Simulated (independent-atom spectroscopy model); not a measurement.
# PrAsO₄: photoelectron survey

Material: PrAsO₄, density 5.973 g/cm³ (from a DFT-relaxed cell). Simulated without chemical shifts from Dirac-Slater cross sections, dipole angular factors and TPP-2M paths; analyser transmission is flat. The TPP-2M gap parameter is set to 0, which shortens the paths if the solid is an insulator. At this photon energy non-dipole terms are ignored and TPP-2M is extrapolated. Listed are full shells bound by more than 14 eV, with kinetic energy above 150 eV and area above 1 % of the strongest (a doublet is listed only if both partners pass the cuts on binding and kinetic energy, and then whole if its stronger partner passes 1 %); Auger lines and the 2s levels of N, O and F are left out, and shallow levels are bands in real solids.

Conditions: photon energy 2984.3 eV, 54.7° between source and analyser.

Peaks as binding energy (eV) (assignment, relative intensity): 22.3 (Pr 5p, 5.4), 37.4 (Pr 5s, 2.1), 41.7 (As 3d, 4.5), 115.1 (Pr 4d, 35.5), 141.2 (As 3p3/2, 13.9), 146.2 (As 3p1/2, 7.4), 204.7 (As 3s, 10.1), 217.6 (Pr 4p3/2, 23.8), 236.3 (Pr 4p1/2, 12.4), 304.5 (Pr 4s, 10.7), 532.0 (O 1s, 41.9), 928.8 (Pr 3d5/2, 100.0), 948.3 (Pr 3d3/2, 70.2), 1242.0 (Pr 3p3/2, 78.0), 1323.6 (As 2p3/2, 78.1), 1337.0 (Pr 3p1/2, 38.0), 1359.1 (As 2p1/2, 40.8), 1511.0 (Pr 3s, 25.9), 1527.0 (As 2s, 36.1).
